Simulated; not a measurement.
fluorite-structured CmSe2

Computed with an electronic-structure code (plane waves, PAW, 420 eV cutoff): PBE with spin–orbit coupling, two-component spinors, Γ-centred 8×8×8 mesh, 0.05 eV Gaussian smearing; PAW files: the program's generated set soft_2.

```
CELL_PARAMETERS angstrom
0.00000 3.44004 3.44004
3.44004 0.00000 3.44004
3.44004 3.44004 0.00000
ATOMIC_POSITIONS crystal
Cm 0.00000 0.00000 0.00000
Se 0.25000 0.25000 0.25000
Se 0.75000 0.75000 0.75000
```

This is a trial structure; measured cells of the compound in the Crystallography Open Database are in space group P4/nmm.

Magnetic state: ferromagnetic, site spin moments Cm 5.65; Se -0.18 μB, along [001] (Cartesian), which lowers the symmetry.

Question: Which orbitals carry the states at the Fermi level, and how many states are there?

Answer: Within 0.1 eV of it: Se 4p 73 %, Cm 5f 16 %, Cm 6d 10 % (shares among the projected shells). The Fermi level sits on a steep edge: the density of states is 4.0, 1.5 and 1.0 states/eV per cell at −0.1, 0 and +0.1 eV.

Density of states (tetrahedra, averaged over 0.4 eV; states/eV per cell of 3 atoms; energy in eV from the Fermi level):

```json
{"E (eV)": "-4.85", "DOS": "0.0"}
{"E (eV)": "-4.45", "DOS": "0.4"}
{"E (eV)": "-4.05", "DOS": "1.1"}
{"E (eV)": "-3.65", "DOS": "1.1"}
{"E (eV)": "-3.25", "DOS": "5.2"}
{"E (eV)": "-2.85", "DOS": "4.8"}
{"E (eV)": "-2.45", "DOS": "7.1"}
{"E (eV)": "-2.05", "DOS": "6.6"}
{"E (eV)": "-1.65", "DOS": "5.2"}
{"E (eV)": "-1.25", "DOS": "4.1"}
{"E (eV)": "-0.85", "DOS": "3.1"}
{"E (eV)": "-0.45", "DOS": "3.9"}
{"E (eV)": "-0.05", "DOS": "2.7"}
{"E (eV)": "0.35", "DOS": "1.2"}
{"E (eV)": "0.75", "DOS": "0.5"}
{"E (eV)": "1.15", "DOS": "1.4"}
{"E (eV)": "1.55", "DOS": "6.0"}
{"E (eV)": "1.95", "DOS": "5.1"}
{"E (eV)": "2.35", "DOS": "5.0"}
{"E (eV)": "2.75", "DOS": "1.7"}
{"E (eV)": "3.15", "DOS": "2.5"}
{"E (eV)": "3.55", "DOS": "2.4"}
{"E (eV)": "3.95", "DOS": "1.9"}
{"E (eV)": "4.35", "DOS": "1.8"}
{"E (eV)": "4.75", "DOS": "2.2"}
{"E (eV)": "5.15", "DOS": "1.7"}
```

Of the 7.20 f electrons on Cm, 3.93 have j = 5/2 and 3.27 have j = 7/2, a share of 55 % in j = 5/2. Without spin–orbit coupling the share would be 6/14 = 43 %, in the jj limit 83 %, so the shell stands 29 % of the way to jj coupling; exchange, which aligns spins across both levels, holds it back.

Without a U the 5f levels of Cm lie too near the Fermi level, so their share of the states there, and what hangs on it, is overstated. Site moments are of spin, integrated over Gaussian weights of 0.5 Å, which gives about a tenth less on f atoms than spheres do. Only parallel moments were tried, so the real magnetic order may be another.

The state of the open shells isn't shown to be the lowest.

On the Cm 5f shell the spin moment is 6.26 μB and the orbital moment 0.22 μB, parallel to it, 6.48 μB net (projected on atomic orbitals, along the moments' axis).

The run behind this (3 atoms in its input, 2 SCF iterations) took 2.6 min on 4 threads (processor not recorded). Launch command: `dft run input.yaml --threads 4 --pin off --max-ram 6144MiB --backend cpu --events-out ev --progress --plain --runs-dir out`. The program was a development build.
